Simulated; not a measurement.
## LaAl3Cl and its competing phases

Level of theory: DFT PBE, scalar-relativistic, plane waves, PAW. All cells share a 420 eV cutoff and Γ-centred k meshes spaced at most about 0.3 Å⁻¹ (about 0.25 or finer for metals, 2π included). No spin polarisation.

Energies over the elements count from the elements' standard structures at the same level (Cl₂ as a molecule), with no fitted energy shifts.

These are static total energies at zero pressure. A magnetic state wasn't ruled out in cells without spin, among them LaAl3Cl Pm-3m.

The competitors are the elements and 9 reference phases of this chemical system (from databases or known types, among them AlCl3, La16Al13, La3Al, La3Al11, LaAl, LaAl2, LaAl3, LaCl), relaxed at the same level; other known phases may be missing.

The candidate was reached from: KNiF3 type (Pm-3m).

```cif
data_structure
_symmetry_space_group_name_H-M 'Pm-3m'
_symmetry_Int_Tables_number 221
_cell_length_a 5.0016
_cell_length_b 5.0016
_cell_length_c 5.0016
_cell_angle_alpha 90.000
_cell_angle_beta 90.000
_cell_angle_gamma 90.000
_cell_volume 125.12
loop_
_atom_site_label
_atom_site_type_symbol
_atom_site_symmetry_multiplicity
_atom_site_Wyckoff_symbol
_atom_site_fract_x
_atom_site_fract_y
_atom_site_fract_z
_atom_site_occupancy
La1 La 1 a 0.00000 0.00000 0.00000 1
Al1 Al 3 c 0.50000 0.50000 0.00000 1
Cl1 Cl 1 b 0.50000 0.50000 0.50000 1
```

Question: Where does it stand against these competitors?

Answer: Not stable. Its formation energy is 0.082 eV/atom. The lowest competing mixture at this composition is this:

```
  phase       space group             source  share of atoms  ΔE_f (eV/atom)
     Al                 -            element          0.1111           0.000
La3Al11     Immm (No. 71)  Materials Project          0.6222          -0.390
  LaCl3  P6_3/m (No. 176)  Materials Project          0.2667          -2.461
```

The mixture lies at -0.899 eV/atom, and the candidate lies 0.98 eV/atom above it. The candidate matches no cell in the subsets of the Crystallography Open Database and the Materials Project at hand. A phase this far over the hull is unlikely to be made. It has the antiperovskite type.
